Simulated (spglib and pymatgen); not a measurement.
Space group C2/m (No. 12); a = 5.7028 Å, b = 3.3248 Å, c = 4.3629 Å, α = 90.00°, β = 123.29°, γ = 90.00°

```
atom  site  symmetry       x       y       z
----  ----  --------  ------  ------  ------
O       4i         m  0.0254  0.0000  0.1556
```

Problem. Expand the sites to the full conventional cell.

Solution. 4 atoms, in fractional coordinates:

| atom | x | y | z |
|---|---|---|---|
| O | 0.0254 | 0.0000 | 0.1556 |
| O | 0.4746 | 0.5000 | 0.8444 |
| O | 0.5254 | 0.5000 | 0.1556 |
| O | 0.9746 | 0.0000 | 0.8444 |

Coordinates from mp-611836 of the Materials Project (computed, not measured). (spglib and pymatgen; tolerance 0.01 Å.)
